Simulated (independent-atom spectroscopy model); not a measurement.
# X-ray reflectivity of La₂O₃ / ZrN / CdTe / MgO

Calculated: specular X-ray reflectivity by Parratt recursion with Névot-Croce roughness and Henke factors; no beam divergence or background; θ is the grazing angle of incidence, not 2θ. Photon energy 8047.8 eV; layers from the top.

| layer | density (g/cm³) | thickness (nm) | roughness of its top (nm) |
| --- | --- | --- | --- |
| La₂O₃ | 5.82 | 10.4 | 0.67 |
| ZrN | 6.13 | 2.41 | 0.8 |
| CdTe | 5.11 | 21.8 | 0.62 |
| MgO | 3.58 | substrate | 0.72 |

```
θ (°)  log₁₀ R
 0.08    -0.03
 0.11    -0.05
 0.14    -0.06
 0.17    -0.08
  0.2    -0.10
 0.23    -0.13
 0.26    -0.17
 0.29    -0.26
 0.32    -0.48
 0.35    -0.74
 0.38    -1.05
 0.41    -1.47
 0.44    -1.58
 0.47    -1.75
  0.5    -1.88
 0.53    -1.82
 0.56    -1.88
 0.59    -2.11
 0.62    -2.31
 0.65    -2.40
 0.68    -2.66
 0.71    -3.09
 0.74    -3.06
 0.77    -2.89
  0.8    -2.94
 0.83    -2.98
 0.86    -2.89
 0.89    -2.87
 0.92    -3.02
 0.95    -3.29
 0.98    -3.46
 1.01    -3.58
 1.04    -3.88
 1.07    -4.28
  1.1    -4.01
 1.13    -3.80
 1.16    -3.81
 1.19    -3.87
 1.22    -3.82
 1.25    -3.80
 1.28    -3.93
 1.31    -4.21
 1.34    -4.46
 1.37    -4.54
  1.4    -4.71
 1.43    -5.01
 1.46    -4.87
 1.49    -4.63
 1.52    -4.60
 1.55    -4.71
 1.58    -4.78
 1.61    -4.77
 1.64    -4.85
 1.67    -5.11
  1.7    -5.44
 1.73    -5.48
 1.76    -5.46
 1.79    -5.58
 1.82    -5.61
 1.85    -5.46
```

The reflectivity stays below one half from 0.32° on. Away from its ends the grid shows 8 minima deeper than 0.02 in log₁₀ R, and log₁₀ R is -5.5 at 1.85°.
